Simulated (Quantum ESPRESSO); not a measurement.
**Band energies of GaAlN₂ at -1 % biaxial strain**

```
CELL_PARAMETERS angstrom
      3.11154     0.00000     0.00000
      0.00000     3.11154     0.00000
      0.00000     0.00000     4.47168
ATOMIC_POSITIONS crystal
  N  0.50000 0.00000 0.73978
  N  0.00000 0.50000 0.26022
  Al 0.50000 0.50000 0.50000
  Ga 0.00000 0.00000 0.00000
```

PBE (stringent potentials; Quantum ESPRESSO, PseudoDojo norm-conserving, 114 Ry, without SOC); path ΓXMΓZRAZ,XR,MA; energies in eV from the valence-band maximum.

| k (1/Å) | point | band 13 | band 14 | band 15 | band 16 | band 17 | band 18 | band 19 | band 20 |
|---|---|---|---|---|---|---|---|---|---|
| 0.00 | Γ | -2.26 | -2.26 | -0.30 | 0.00 | 0.00 | 2.89 | 3.63 | 7.91 |
| 0.34 |  | -3.36 | -2.04 | -1.42 | -0.57 | -0.04 | 4.02 | 4.59 | 8.61 |
| 0.79 |  | -4.14 | -3.69 | -2.07 | -1.26 | -0.38 | 6.17 | 6.82 | 8.44 |
| 1.01 | X | -4.53 | -3.05 | -2.99 | -0.94 | -0.62 | 7.20 | 7.23 | 8.23 |
| 1.12 |  | -4.51 | -3.03 | -2.98 | -1.03 | -0.75 | 7.07 | 7.16 | 8.23 |
| 1.57 |  | -4.51 | -2.66 | -2.64 | -2.23 | -2.22 | 4.74 | 4.92 | 7.40 |
| 1.91 |  | -4.89 | -2.39 | -2.38 | -2.37 | -2.36 | 3.39 | 3.41 | 6.40 |
| 2.02 | M | -4.93 | -2.36 | -2.36 | -2.35 | -2.35 | 3.29 | 3.29 | 6.33 |
| 2.33 |  | -4.59 | -2.79 | -2.77 | -2.16 | -2.13 | 3.85 | 4.25 | 6.84 |
| 2.63 |  | -3.74 | -3.34 | -3.23 | -1.60 | -1.53 | 5.04 | 5.95 | 7.81 |
| 3.04 |  | -2.97 | -2.91 | -1.53 | -0.68 | -0.52 | 4.48 | 5.05 | 8.83 |
| 3.45 | Γ | -2.26 | -2.26 | -0.30 | 0.00 | 0.00 | 2.89 | 3.63 | 7.91 |
| 3.80 |  | -2.00 | -2.00 | -1.39 | -0.37 | -0.37 | 3.96 | 4.44 | 8.18 |
| 4.15 | Z | -2.66 | -1.52 | -1.52 | -0.95 | -0.95 | 5.26 | 5.34 | 8.08 |
| 4.25 |  | -2.77 | -1.52 | -1.51 | -0.98 | -0.94 | 5.35 | 5.39 | 8.09 |
| 4.55 |  | -4.07 | -1.37 | -1.32 | -1.12 | -0.81 | 5.81 | 6.26 | 8.21 |
| 4.96 |  | -5.95 | -1.04 | -0.98 | -0.81 | -0.56 | 5.44 | 6.69 | 8.88 |
| 5.16 | R | -6.24 | -0.97 | -0.92 | -0.73 | -0.51 | 5.27 | 6.63 | 9.20 |
| 5.26 |  | -6.21 | -1.06 | -0.95 | -0.80 | -0.61 | 5.39 | 6.72 | 8.95 |
| 5.66 |  | -5.52 | -2.76 | -2.57 | -1.55 | -1.47 | 6.84 | 7.07 | 7.21 |
| 5.97 |  | -4.63 | -3.99 | -3.50 | -2.68 | -2.54 | 6.17 | 6.23 | 8.56 |
| 6.17 | A | -4.37 | -3.98 | -3.29 | -3.25 | -3.25 | 6.07 | 6.07 | 8.92 |
| 6.36 |  | -4.57 | -4.02 | -3.64 | -2.72 | -2.54 | 6.17 | 6.19 | 8.62 |
| 6.74 |  | -4.82 | -3.29 | -3.29 | -1.30 | -0.99 | 7.05 | 7.12 | 7.40 |
| 7.03 |  | -4.23 | -2.57 | -2.37 | -0.95 | -0.58 | 6.58 | 7.43 | 8.02 |
| 7.41 |  | -2.98 | -1.66 | -1.41 | -1.09 | -0.86 | 5.52 | 5.59 | 8.13 |
| 7.60 | Z | -2.66 | -1.52 | -1.52 | -0.95 | -0.95 | 5.26 | 5.34 | 8.08 |
| 7.60 | X | -4.53 | -3.05 | -2.99 | -0.94 | -0.62 | 7.20 | 7.23 | 8.23 |
| 8.00 |  | -5.76 | -1.60 | -1.52 | -0.92 | -0.56 | 5.98 | 7.05 | 8.52 |
| 8.30 | R | -6.24 | -0.97 | -0.92 | -0.73 | -0.51 | 5.27 | 6.63 | 9.20 |
| 8.30 | M | -4.93 | -2.36 | -2.36 | -2.35 | -2.35 | 3.29 | 3.29 | 6.33 |
| 8.60 |  | -4.77 | -2.92 | -2.75 | -2.75 | -2.67 | 4.23 | 4.23 | 7.20 |
| 9.00 | A | -4.37 | -3.98 | -3.29 | -3.25 | -3.25 | 6.07 | 6.07 | 8.92 |

The PBE gap is direct, 2.89 eV at Γ.

Spin-orbit splittings are left out.

Geometry strained from the cell relaxed with PBEsol, atoms relaxed again.

The structure is a Materials Project entry; no match was found in the copy of COD used, and its stability was not checked.
